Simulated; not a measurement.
Name crystals whose computed values (DFT-r²SCAN with PAW potentials) fall in these windows: Θ_D (K) 99 to 130; G_Hill (GPa) 7.1 to 9.3.



| crystal | Θ_D (K) | G_Hill (GPa) |
|---|---|---|
| Eu, fcc (Cu type) | 110 | 8.0 |
Others may fit too.

The 4f shell is in the valence, and the state reached may lie above the lowest one. Spin orders computed, not proven ground states: Eu, fcc (Cu type) ferromagnetic. Not the usual ambient phase: Eu, fcc (Cu type). The cell was relaxed under the symmetry of its start. No Hubbard U is applied. Spin–orbit coupling is left out wherever it is not named.

Potentials: the later of the program's two PAW sets.
